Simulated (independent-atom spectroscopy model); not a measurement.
## X-ray fluorescence of Mg₂SnSe₄

Material: Mg₂SnSe₄, density 4.524 g/cm³ (from a DFT-relaxed cell). Calculated with the Sherman equation for a thick sample under monochromatic light: primary fluorescence only, ideal detector. Only a fixed set of main lines is modelled (Kα, Kβ; from Sc Lℓ, Lη, Lα, Lβ1-4,6,15, Lγ1-3; from Gd Mα and Mβ, which are rough), and Siegbahn partners within 80 eV are merged at their weighted mean. Lines under 1 keV or 0.3 % are left out.

Input settings:

```yaml
task: "xrf"
elements: ["Mg", "Sn", "Se"]
counts: [2, 1, 4]
density: 4.524   # g/cm^3
photon_energy: 17.479   # keV
incidence_angle: 90   # deg
take_off_angle: 30   # deg
```

Conditions: 17.479 keV photons, incidence 90°, take-off 30° from the surface.

```tsv
energy (keV)	assignment	relative intensity	depth (μm)
11.208	Se Kα1,2	100.0	15
12.494	Se Kβ1,3	17.9	18
12.652	Se Kβ2	1.0	18
```

The depth is the 1/e sampling depth of each line in this geometry.

No peak is listed for Mg, Sn: its lines are not excited, lie outside the range or fall under the cut.
